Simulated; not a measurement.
The relaxed structure here is a generated cell of Al: the first start was made by placing the elements on the sites of a structure type, and the end was not matched to a known phase here, so it may be hypothetical. Known forms of Al include space group No. 225.

A relaxed structure of Al. Method: PBE (plane waves to 420 eV, PAW, scalar-relativistic).

```xyz
2
Lattice="-1.3796 2.0694 3.8233 1.3796 -2.0694 3.8233 1.3796 2.0694 -3.8233" Properties=species:S:1:pos:R:3 pbc="T T T"
Al     0.0000     0.0000     5.1336
Al     0.0000     0.0000     2.5131
```

Task: Determine the symmetry and give the standard cell with its independent sites.

Result: Space group Immm (No. 71); a = 2.7592 Å, b = 4.1388 Å, c = 7.6467 Å, α = β = γ = 90.00°

```
atom  site  symmetry       x       y       z
----  ----  --------  ------  ------  ------
Al      4i       mm2  0.0000  0.0000  0.3287
```

Task: Give the shortest distances between elements (the closest pairs, up to four, under 3.6 Å).

Result: Al–Al 2.62 Å.

```json
{
  "volume_per_atom": "21.83 Å³",
  "band_gap": "zero (metallic)",
  "Density of states at the Fermi level": "about 0.37 states/eV/atom (0.05 eV Fermi–Dirac broadening, 20×20×20 k-mesh)"
}
```

No spin polarisation in the result.

The run could not lose the symmetry of its start: the end is stationary, and may be a saddle point rather than a minimum.

It was reached from a disturbed copy of a P6/mmm (No. 191) cell, against which it lies -0.26 eV/atom.
